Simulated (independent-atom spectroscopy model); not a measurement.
## X-ray reflectivity of Hf / SrTiO₃

Calculated: specular X-ray reflectivity by Parratt recursion with Névot-Croce roughness and Henke factors; no beam divergence or background; θ is the grazing angle of incidence, not 2θ. Photon energy 6930.3 eV; layers from the top.

| layer | density (g/cm³) | thickness (nm) | roughness of its top (nm) |
| --- | --- | --- | --- |
| Hf | 12.68 | 40.6 | 0.91 |
| SrTiO₃ | 5.12 | substrate | 0.52 |

(θ (°), log₁₀ R): (0.080, -0.01), (0.110, -0.02), (0.140, -0.03), (0.170, -0.03), (0.200, -0.04), (0.230, -0.05), (0.260, -0.05), (0.290, -0.06), (0.320, -0.07), (0.350, -0.08), (0.380, -0.10), (0.410, -0.12), (0.440, -0.15), (0.470, -0.19), (0.500, -0.28), (0.530, -0.50), (0.560, -0.76), (0.590, -0.99), (0.620, -1.14), (0.650, -1.43), (0.680, -1.37), (0.710, -1.69), (0.740, -1.83), (0.770, -1.70), (0.800, -2.05), (0.830, -2.26), (0.860, -2.01), (0.890, -2.23), (0.920, -2.73), (0.950, -2.40), (0.980, -2.36), (1.010, -2.86), (1.040, -3.00), (1.070, -2.62), (1.100, -2.77), (1.130, -3.50), (1.160, -3.16), (1.190, -2.89), (1.220, -3.19), (1.250, -4.09), (1.280, -3.35), (1.310, -3.18), (1.340, -3.60), (1.370, -4.58), (1.400, -3.58), (1.430, -3.46), (1.460, -3.97), (1.490, -4.97), (1.520, -3.83), (1.550, -3.74)

The reflectivity stays below one half from 0.53° on. Away from its ends the grid shows 9 minima deeper than 0.02 in log₁₀ R, and log₁₀ R is -3.7 at 1.55°.
